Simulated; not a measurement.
SnC (wurtzite, P6_3mc) under volume change, PBE (plane waves, PAW), shape and atoms relaxed at each volume.

```json
[
 {"V (Å³/atom)": "14.943", "E − E(relaxed) (meV/atom)": "61.1", "P (GPa)": "14.48", "gap on the k-mesh (eV)": "1.35"},
 {"V (Å³/atom)": "15.435", "E − E(relaxed) (meV/atom)": "25.6", "P (GPa)": "8.81", "gap on the k-mesh (eV)": "1.16"},
 {"V (Å³/atom)": "15.928", "E − E(relaxed) (meV/atom)": "6.0", "P (GPa)": "4.03", "gap on the k-mesh (eV)": "0.98"},
 {"V (Å³/atom)": "16.421", "E − E(relaxed) (meV/atom)": "0.0", "P (GPa)": "0.00", "gap on the k-mesh (eV)": "0.80"},
 {"V (Å³/atom)": "16.913", "E − E(relaxed) (meV/atom)": "5.4", "P (GPa)": "-3.40", "gap on the k-mesh (eV)": "0.61"},
 {"V (Å³/atom)": "17.406", "E − E(relaxed) (meV/atom)": "20.3", "P (GPa)": "-6.25", "gap on the k-mesh (eV)": "0.43"},
 {"V (Å³/atom)": "17.898", "E − E(relaxed) (meV/atom)": "43.3", "P (GPa)": "-8.64", "gap on the k-mesh (eV)": "0.25"}
]
```

Question: What does a third-order Birch–Murnaghan fit give for V₀, B₀ and B′?

Answer: V₀ = 16.42 Å³/atom, B₀ = 123 GPa, B′ = 4.7.

Question: How does the gap respond to pressure near equilibrium?

Answer: dE_g/d ln V ≈ -6.1 eV, so dE_g/dP = −(dE_g/d ln V)/B₀ ≈ 50 meV/GPa (for the gap sampled on this mesh).

The start of the workflow was typed in or built on a structure type; neither database checked (COD, Materials Project) lists it. Its standing as an ambient phase is unchecked. The PBE relaxation kept the symmetry of its start; whether a distortion lowers the energy is not shown. Its formation energy is positive at this level, so this phase is unstable against the elements and at best metastable. Scalar-relativistic: spin–orbit coupling is off unless named, which matters more the heavier the elements.

Potentials: the earlier of the program's two PAW sets.
